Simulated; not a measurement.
An unnamed-code run. Input:

Unnamed-code input:
```yaml
crystal:
  lattice:
    - [4.2865192692, 0.0, 0.0]
    - [0.0, 5.4227396859, 0.0]
    - [0.0, 0.0, 4.8311530236]
  atoms:
    - { symbol: Cu, position: [0.5, 0.0, 0.2985852856] }
    - { symbol: Cu, position: [0.0, 0.5, 0.7014147144] }
    - { symbol: Cu, position: [0.0, 0.7530826134, 0.1538764955] }
    - { symbol: Cu, position: [0.0, 0.2469173866, 0.1538764955] }
    - { symbol: Cu, position: [0.5, 0.7469173866, 0.8461235045] }
    - { symbol: Cu, position: [0.5, 0.2530826134, 0.8461235045] }
    - { symbol: Sn, position: [0.5, 0.5, 0.3438317916] }
    - { symbol: Sn, position: [0.0, 0.0, 0.6561682084] }
kpoints:
  mp_grid: { grid: [10, 8, 9] }
hamiltonian:
  xc: r2scan
  pseudopotentials: { paw: { folder: ./paw }, kind: paw }
scf:
  occupations: { method: gaussian, width: 0.1 }
relax:
  f_tol: 0.002
  max_steps: 60
  cell: { stress_tol: 0.015 }
output: { eigenvalues: true }
```

Output (shortened):

```
Relaxation: its limit of steps is 60 (relax.max_steps)
Pseudopotentials: kind: paw
Pseudopotential: Cu, paw, valence charge 19
Pseudopotential: Sn, paw, valence charge 14
Functional definition: r2SCAN
Crystal: 8 atoms, lattice volume = 112.299 Å³
Basis set: ecut = 500 eV, 2853 PW (Γ), exchange–correlation on 128×160×144 points (64 copies of the dense FFT grid, shifted against one another)
Bands: 86, of which v1, the nominal top of the filled ones, is band 71 counted from 1 (70 counted from 0)
Symmetry: 8 space group operations
Space group: Pmmn (ITA 59), of the structure as read, at distance tolerance 4.8e-5 Å
k-points: 150 of 720
PAW frozen core: Cu, regenerated for the run's functional
PAW frozen core: Sn, regenerated for the run's functional
Initial density: superposition of atomic densities (chi_scale 0.1, normalization cell, long waves kept (reshape's long-wave potential 0.00 eV rms))
Initial wavefunctions: pseudopotential atomic-orbital guess
Eigensolver: davidson
Functional: x = r2scan, c = r2scan; τ floored in thin density (d = 2e-4 eV/Å³)
all-band conjugate gradients solve this SCF's bands
SCF 1 converged in 12 iterations: F = -51864.670463 eV  dr2 = 1.38e-8
relax step   1: F+E_penalty+E_count = -51864.67046293 eV  Δ(F+E_penalty+E_count) = +0.000e0 eV  max|allowed force component| = 2.518e-2 eV/Å  Δτ_max = 0.0000 Å  P = +0.071 GPa  Ω = 112.299 Å³  (12 SCF iters, dr2 threshold 1.00e-7 eV, accepted)
density extrapolation: transplant  |δρ|_rms = 4.640e-2 e/Å³  SAD shift = 4.983e-2 e/Å³
Crystal: 8 atoms, lattice volume = 112.319 Å³
Basis set: ecut = 500 eV, 2849 PW (Γ), exchange–correlation on 128×160×144 points (64 copies of the dense FFT grid, shifted against one another)
Initial density: handed on by an earlier stage of this run
Initial wavefunctions: those handed on with the density
SCF 2 converged in 7 iterations: F = -51864.675930 eV  dr2 = 2.00e-7
relax step   2: F+E_penalty+E_count = -51864.67593042 eV  Δ(F+E_penalty+E_count) = -5.467e-3 eV  max|allowed force component| = 9.642e-3 eV/Å  Δτ_max = 0.0036 Å  P = +0.021 GPa  Ω = 112.319 Å³  energy of the carried Pulay correction = -7.475e-6 eV  (7 SCF …
density extrapolation: transplant  |δρ|_rms = 4.636e-2 e/Å³  SAD shift = 3.240e-2 e/Å³
Crystal: 8 atoms, lattice volume = 112.316 Å³
Basis set: ecut = 500 eV, 2865 PW (Γ), exchange–correlation on 128×160×144 points (64 copies of the dense FFT grid, shifted against one another)
SCF 3 converged in 7 iterations: F = -51864.677304 eV  dr2 = 1.49e-7
relax step   3: F+E_penalty+E_count = -51864.67730380 eV  Δ(F+E_penalty+E_count) = -1.373e-3 eV  max|allowed force component| = 1.382e-2 eV/Å  Δτ_max = 0.0060 Å  P = +0.027 GPa  Ω = 112.316 Å³  energy of the carried Pulay correction = -6.536e-6 eV  (7 SCF …
density extrapolation: transplant  |δρ|_rms = 4.634e-2 e/Å³  SAD shift = 1.143e-2 e/Å³
Crystal: 8 atoms, lattice volume = 112.327 Å³
Basis set: ecut = 500 eV, 2861 PW (Γ), exchange–correlation on 128×160×144 points (64 copies of the dense FFT grid, shifted against one another)
SCF 4 converged in 8 iterations: F = -51864.677328 eV  dr2 = 8.35e-9
relax step   4: F+E_penalty+E_count = -51864.67732779 eV  Δ(F+E_penalty+E_count) = -2.399e-5 eV  max|allowed force component| = 9.008e-3 eV/Å  Δτ_max = 0.0021 Å  P = +0.000 GPa  Ω = 112.327 Å³  energy of the carried Pulay correction = -1.052e-5 eV  (8 SCF …
density extrapolation: transplant  |δρ|_rms = 4.633e-2 e/Å³  SAD shift = 1.503e-2 e/Å³
Crystal: 8 atoms, lattice volume = 112.328 Å³
SCF 5 converged in 8 iterations: F = -51864.677338 eV  dr2 = 2.14e-9
relax step   5: F+E_penalty+E_count = -51864.67733842 eV  Δ(F+E_penalty+E_count) = -1.063e-5 eV  max|allowed force component| = 1.768e-3 eV/Å  Δτ_max = 0.0016 Å  P = -0.008 GPa  Ω = 112.328 Å³  energy of the carried Pulay correction = -1.090e-5 eV  (8 SCF …
density extrapolation: transplant  |δρ|_rms = 4.633e-2 e/Å³  SAD shift = 5.654e-3 e/Å³
Crystal: 8 atoms, lattice volume = 112.319 Å³
SCF 6 converged in 8 iterations: F = -51864.677345 eV  dr2 = 3.59e-10
relax step   6: F+E_penalty+E_count = -51864.67734479 eV  Δ(F+E_penalty+E_count) = -6.369e-6 eV  max|allowed force component| = 1.467e-4 eV/Å  Δτ_max = 0.0004 Å  P = +0.005 GPa  Ω = 112.319 Å³  energy of the carried Pulay correction = -7.338e-6 eV  (8 SCF …
Crystal: 8 atoms, lattice volume = 112.319 Å³
Initial wavefunctions: pseudopotential atomic-orbital guess (no wavefunctions were taken with the density)
SCF 7 converged in 8 iterations: F = -51864.677384 eV  dr2 = 4.14e-12
relax step   7: F+E_penalty+E_count = -51864.67738427 eV  Δ(F+E_penalty+E_count) = -3.948e-5 eV  max|allowed force component| = 1.033e-4 eV/Å  Δτ_max = 0.0000 Å  P = +0.006 GPa  Ω = 112.319 Å³  stress off target by 1.22e-2 GPa  SCF on the basis re-selected at …
SCF converged after 8 iterations
Free energy (F): -51864.677384 eV
Harris-Foulkes:  -51864.677384 eV  (|F-HF|=1.46e-11)
Internal energy: -51864.666106 eV  (E = F + TS)
E sigma→0 (E₀):  -51864.671745 eV
Entropy (-TS):   -0.011278 eV (-1.410 meV/atom)
Fermi energy:    16.052645 eV
--- Per-component energies (eV) ---
  E_band       = -2459.616927
  E_kinetic    = 1898.730163
  E_local      = -30629.078445  (includes V_loc(G=0)·N_el)
  E_nonlocal   = 5690.000938
  E_hartree    = 13327.788650
  E_xc         = -605.178925
  E_vxc        = -717.106099  (∫ρ·V_xc dr)
  E_paw        = -19791.334303  (= ΣΔE_a)
  E_vpaw       = -5403.957777  (= ΣTr[D̂ρ^β])
  E_aug_tail   = 0.002633  (compensation charges beyond the density's cutoff)
  E_vtau       = 46.214415  (kinetic-family band-sum trace: ∫τ·v_τ [+ j·A + Jᵃ·Aᵃ] dr)
  E_ewald      = -21755.260818
  E_core_change = -0.335998  (= ΣΔE_core)
  E_smearing   = -0.011278  (= −TS)
  E_closure    =  0.000000  (closes the sum)
  Σ components = -51864.677384   (vs F -51864.677384, Δ=0.00e0)
--- Forces (eV/Å), atoms counted from 1 ---
  atom   1  Cu     0.00000000     0.00000000    -0.00010327
  atom   2  Cu     0.00000000     0.00000000     0.00010327
  atom   3  Cu     0.00000000    -0.00002713    -0.00004924
  atom   4  Cu     0.00000000     0.00002713    -0.00004924
  atom   5  Cu     0.00000000     0.00002713     0.00004924
  atom   6  Cu     0.00000000    -0.00002713     0.00004924
  atom   7  Sn     0.00000000     0.00000000     0.00000244
  atom   8  Sn     0.00000000     0.00000000    -0.00000244
  max |Σ_I F_I| component: 8.67e-18 eV/Å
--- Stress (GPa, compression-positive) ---
        0.003808       0.000000       0.000000
        0.000000       0.012175       0.000000
        0.000000       0.000000       0.001285
  P = ⅓ Tr σ = 0.0058 GPa (0.058 kbar)
  The stress holds the Pulay correction. Without it, at fixed plane waves, as pw.x and ABINIT print it: P = -0.0532 GPa
  The stress includes an estimate of the error left by incomplete SCF convergence (largest component  0.0000 GPa …
--- Band table (eV; the first three rows and the last of 150) ---
  k-point 0: bands = ["-100.7658", "-100.7636", "-100.7615", "-100.7596", "-100.7085", "-100.7082", "-56.6286", "-56.6211", "-56.6200", "-56.6140", "-56.6103", "-56.6047", "-56.5988", "-56.5912", "-56.5761", "-56.5719", "-56.5700", "-56.5612", "-56.5480", …
  k-point 1: bands = ["-100.7657", "-100.7636", "-100.7615", "-100.7596", "-100.7085", "-100.7082", "-56.6286", "-56.6211", "-56.6199", "-56.6141", "-56.6102", "-56.6049", "-56.5988", "-56.5912", "-56.5761", "-56.5720", "-56.5699", "-56.5612", "-56.5480", …
  k-point 2: bands = ["-100.7657", "-100.7636", "-100.7615", "-100.7596", "-100.7085", "-100.7082", "-56.6285", "-56.6210", "-56.6195", "-56.6142", "-56.6101", "-56.6053", "-56.5989", "-56.5913", "-56.5761", "-56.5720", "-56.5696", "-56.5609", "-56.5480", …
  k-point 149: bands = ["-100.7627", "-100.7627", "-100.7624", "-100.7624", "-100.7085", "-100.7085", "-56.6245", "-56.6245", "-56.6209", "-56.6209", "-56.5991", "-56.5991", "-56.5982", "-56.5982", "-56.5724", "-56.5724", "-56.5614", "-56.5614", "-56.5555", …
  band table: 86 of 86 bands, residual norms ≤ 1.0e-3 eV
--- Relaxed structure (6 steps of the walk, 6 accepted, 1 SCFs on fresh bases) ---
  F+E_penalty+E_count = -51864.67738427 eV   max|allowed force component| = 1.033e-4 eV/Å   (the final SCF, on the basis selected at the relaxed cell)
to start a new deck from the relaxed geometry:
  cell:  # Å, volume = 112.3186 Å³
    - [4.28079725318584, 0.0, 0.0]
    - [0.0, 5.482190931996763, 0.0]
    - [0.0, 0.0, 4.786001208379784]
  atoms:
    - { symbol: Cu, position: [0.5, 0.0, 0.2985466299947615] }
    - { symbol: Cu, position: [0.0, 0.5, 0.7014533700052386] }
    - { symbol: Cu, position: [0.0, 0.7532690363428325, 0.15513144737374074] }
    - { symbol: Cu, position: [0.0, 0.24673096365716796, 0.15513144737374074] }
    - { symbol: Cu, position: [0.5, 0.7467309636571678, 0.8448685526262593] }
    - { symbol: Cu, position: [0.5, 0.25326903634283215, 0.8448685526262593] }
    - { symbol: Sn, position: [0.5, 0.5, 0.34269126983929127] }
    - { symbol: Sn, position: [0.0, 0.0, 0.6573087301607089] }
```

Cost: roughly 14 core-minutes on shared cores.

The first step of the workflow began from a Materials Project structure, measured or hypothetical; the Crystallography Open Database files this formula in space group No. 59, but the cells were not matched. Whether it is the stable phase at ambient conditions was not checked. Symmetry was held in the r²SCAN relaxation; its stability against distortions is not shown here. No spin polarisation was allowed. Scalar-relativistic: spin–orbit coupling is off unless named, which matters more the heavier the elements.

Potentials: the earlier of the program's two PAW sets. The files were generated under PBE; for other functionals the program regenerates the frozen cores, and for LDA and PBEsol the local potential too.

The unnamed code is a plane-wave DFT program.
